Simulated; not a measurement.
NbN₄Si₂:
```
CELL_PARAMETERS angstrom
      2.96602     0.00000     0.00000
     -1.48301     2.56865     0.00000
      0.00000     0.00000    40.00000
ATOMIC_POSITIONS crystal
  N  0.33333 0.66667 0.41242
  Si 0.66667 0.33333 0.42475
  N  0.66667 0.33333 0.46850
  Nb 0.00000 0.00000 0.50000
  N  0.66667 0.33333 0.53150
  Si 0.66667 0.33333 0.57525
  N  0.33333 0.66667 0.58758
```
The run is spin-polarised; directions of the spins, atom by atom: 0 0 0 ↓ 0 0 0.
Free-standing layer in the xy plane with vacuum along z and no interaction between images.

In-plane strain on the PBE-relaxed layer, atoms relaxed; PBE (plane waves, PAW). Strained cells keep their symmetry and size, so buckling under compression is not allowed; words on stability below refer to the unstrained layer.

```csv
strain x / y (%),ΔE (meV/atom),tension xx (N/m),tension yy (N/m),thickness (Å),work function (eV)
-4 / -4,75.1,-29.96,-29.96,7.16,5.91
-2 / -2,?,?,?,?,?
-1 / 0,1.7,-4.93,-1.60,7.02,5.66
0 / 0,0.0,0.01,0.01,7.01,5.64
1 / 0,1.6,4.56,1.43,6.99,5.59
2 / 2,?,?,?,?,?
4 / 4,62.7,21.24,21.24,6.88,5.48
```

Task: Complete the blanks.

Result: 
- -2 / -2, ΔE (meV/atom): 18.1
- -2 / -2, tension xx (N/m): -13.89
- -2 / -2, tension yy (N/m): -13.89
- -2 / -2, thickness (Å): 7.08
- -2 / -2, work function (eV): 5.75
- 2 / 2, ΔE (meV/atom): 16.3
- 2 / 2, tension xx (N/m): 11.59
- 2 / 2, tension yy (N/m): 11.59
- 2 / 2, thickness (Å): 6.94
- 2 / 2, work function (eV): 5.53

Space group P-6m2 (MA2Z4 (prismatic core, outer Z over the empty site)-type). The layer was typed in or built on a layer type; whether it exists free-standing was not checked. The PBE relaxation kept the symmetry of its start; its stability against distortions is not shown here. The final state is ferromagnetic, the only order run, not a proven ground state. The cell computed holds one magnetic atom, so no antiferromagnetic order was within reach. No Hubbard U is applied.

Potentials: the later of the program's two PAW sets.
